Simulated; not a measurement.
ScF₃: stable or not

The cell was reached from a generator's guess, though it ends in a space group that the Crystallography Open Database lists for this formula.

Level of theory: DFT PBE, scalar-relativistic, plane waves, PAW. Plane waves to 420 eV, a 6×6×6 mesh through Γ for the 4-atom cell and 0.02 eV Gaussian smearing; no spin polarisation.

Space group Pm-3m (No. 221). a = 4.063 Å, b = 4.063 Å, c = 4.063 Å, α = 90.00°, β = 90.00°, γ = 90.00°
```json
{"atom": "Sc", "site": "1b", "symmetry": "m-3m", "x": "0.5000", "y": "0.5000", "z": "0.5000"}
{"atom": "F", "site": "3c", "symmetry": "4/mm.m", "x": "0.0000", "y": "0.5000", "z": "0.5000"}
```

The zero of energy is the elements' standard structures at the same level (F₂ as a molecule); no fitted shifts are applied.

Question: These tests were run: energy against the elements; random kick, then relaxation without symmetry; phonons on a 2×2×2 q mesh; elastic tensor. What do they show?

Answer:

```csv
test,result
energy against the elements,−3.968 eV/atom
"random kick, then relaxation without symmetry",returns
phonons on a 2×2×2 q mesh,no imaginary mode on the mesh
elastic tensor,least eigenvalue 19 GPa
```

It fails none of these tests. Other phases of the system weren't compared here, so this isn't yet thermodynamic stability.

The kick test ran on a coarse mesh. The run for the phonons used a 6×6×6 k mesh. The run for the elastic tensor used a 6×6×6 k mesh.

Wall-clock times, where recorded: PBE single point (8 atoms), 8.6 s; PBE elastic-constant run (4 atoms), 19 s; PBE cell relaxation (2 runs, 4 to 8 atoms), 3.8 s to 1.8 min each; PBE phonon run, 3.6 min. They ran on one thread of Arm Neoverse V1. This isn't a like-for-like benchmark. The hosts were shared with other jobs. The program was a development build.
